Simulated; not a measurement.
**Screening candidate structures of HgPd**

Theory: DFT PBE, scalar-relativistic, plane waves, PAW. Each cell gets a short relaxation within its symmetry: 420 eV, a coarse mesh through Γ, smearing of 0.2 eV, at most 16 steps to 0.08 eV/Å and 0.8 GPa. No spin polarisation. Energies are free energies per atom, good to about 0.1 eV/atom between metallic cells, end volumes are rough, and groups of ends are read at 0.1 Å.

The candidates are structure types from databases with the species swapped, cells proposed by chemical analogy and random cells on Wyckoff sites, with guessed sizes.

```csv
#,made from,sites,V start (Å³/atom)
1,proposed by analogy (I4_1/amd),Hg 4a; Pd 4b,18.5
2,TiSe cell (P6_3/mmc),Hg 2c; Pd 2a,17.0
3,BN cell (P6_3/mmc),Hg 2c; Pd 2d,21.0
4,AgPt cell (P-6m2),Hg 1b; Pd 1e,18.5
5,EuMg cell (Pmma),Hg 2f; Pd 2e,27.9
6,MgTe cell (P6_3mc),Hg 2b; Pd 2b,27.6
7,random sites (P4/mmm),"Hg 2g; Pd 1a, 1b",22.0
8,random sites (P4/nmm),Hg 2b; Pd 2c,23.2
9,BN cell (P6_3/mmc),Hg 2d; Pd 2b,21.6
10,TiIr cell (P4/mmm),Hg 1d; Pd 1a,21.9
11,random sites (F-43m),Hg 4b; Pd 4d,23.3
12,random sites (P6/mmm),Hg 2e; Pd 2c,25.4
13,proposed by analogy (Pmma),Hg 2f; Pd 2e,18.5
14,SnSb cell (R-3m),Hg 3b; Pd 3a,20.7
15,proposed by analogy (P4/nmm),Hg 2c; Pd 2c,18.5
16,proposed by analogy (P4/mmm),Hg 1a; Pd 1d,18.5
17,CdPd cell (P4/mmm),Hg 1a; Pd 1d,18.4
18,proposed by analogy (R-3m),Hg 3a; Pd 3b,18.5
19,random sites (P6/mmm),Hg 1a; Pd 1b,24.8
20,AlP cell (F-43m),Hg 4a; Pd 4c,23.8
21,PrS cell (Fm-3m),Hg 4a; Pd 4b,19.2
22,MnSe cell (F-43m),Hg 4a; Pd 4d,25.1
```

**Question.** What does the screen give?

**Answer.** The lowest end has space group P4/mmm (No. 123) and 18.0 Å³/atom; candidates 5 and 13 both fall into it. The lowest start before relaxing, candidate 17, ends close behind. 3 other ends lie within 0.1 eV/atom of it, so the top isn't resolved yet.

```csv
#,E start (eV/atom),E end (eV/atom),end group,V end (Å³/atom),finished,same end as
5,0.70,0.00,P4/mmm,18.0,yes,-
13,0.05,0.01,P4/mmm,18.0,yes,5
8,0.35,0.01,P4/mmm,18.0,yes,-
17,0.02,0.02,P4/mmm,18.0,yes,8
16,0.02,0.02,P4/mmm,18.0,yes,8
10,0.21,0.02,P4/mmm,18.0,yes,8
18,0.18,0.08,R-3m,18.8,yes,-
14,0.21,0.08,R-3m,18.8,yes,18
1,0.10,0.09,I4_1/amd,18.0,yes,-
2,0.49,0.10,P6_3/mmc,18.6,yes,-
4,0.22,0.11,P-6m2,18.6,yes,-
15,0.17,0.14,P4/nmm,18.8,yes,-
21,0.25,0.21,Fm-3m,20.8,yes,-
12,0.64,0.33,P6/mmm,25.0,yes,-
19,0.67,0.38,P6/mmm,19.9,yes,-
6,0.69,0.41,P6_3/mmc,26.1,yes,-
7,6.37,0.50,P4/mmm,21.8,yes,-
11,0.98,0.69,F-43m,29.5,yes,-
20,0.93,0.69,F-43m,29.4,yes,11
22,0.82,0.69,F-43m,29.4,yes,11
9,9.58,0.73,P6_3/mmc,20.7,stopped early,-
3,9.50,0.76,P6_3/mmc,21.6,stopped early,-
```

Energies count from the lowest end; groups are read at 0.1 Å. Cells stopped early, at the step cap or the time limit, are upper bounds. Ends are matched loosely, so a merged end can be a slightly distorted copy, and ends listed apart can be strained forms of one structure.

These runs have no spin–orbit coupling, which can matter for Hg. The runs shown took about 4.8 CPU minutes on Intel(R) Xeon(R) 6975P-C (Granite Rapids), a shared host. Some types were kept out of the candidates beforehand, so the set may lack a known form.
